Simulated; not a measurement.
The relaxed structure here is a generated cell of Sr: the first start was made by a random draw of sites in a space group, and the end was not matched to a known phase here, so it may be hypothetical. Known forms of Sr include space group No. 225.

One stationary structure of Sr. All values below come from r2SCAN (plane waves to 500 eV, PAW, scalar-relativistic).

```
CELL_PARAMETERS angstrom
      4.11016     0.00000     0.00000
     -2.05508     3.55951     0.00000
      0.00000     0.00000     3.78475
ATOMIC_POSITIONS crystal
  Sr 0.00000 0.00000 0.00000
```

Determine the symmetry and give the standard cell with its independent sites.

Space group P6/mmm (No. 191); a = b = 4.110 Å, c = 3.785 Å, α = β = 90.00°, γ = 120.00°

```csv
atom,site,symmetry,x,y,z
Sr,1a,6/mmm,0.0000,0.0000,0.0000
```

This is the AFLOW prototype A_hP1_191_a (A_f, as in Sn).

```json
{
 "volume_per_atom": "55.37 Å³",
 "density": "2.63 g/cm³",
 "band_gap": "zero (metallic)",
 "Density of states at the Fermi level": "about 1.2 states/eV/atom (0.05 eV Fermi–Dirac broadening, 13×13×12 k-mesh)"
}
```

No spin polarisation in the result.

The run could not lose the symmetry of its start: the end is stationary, and may be a saddle point rather than a minimum.
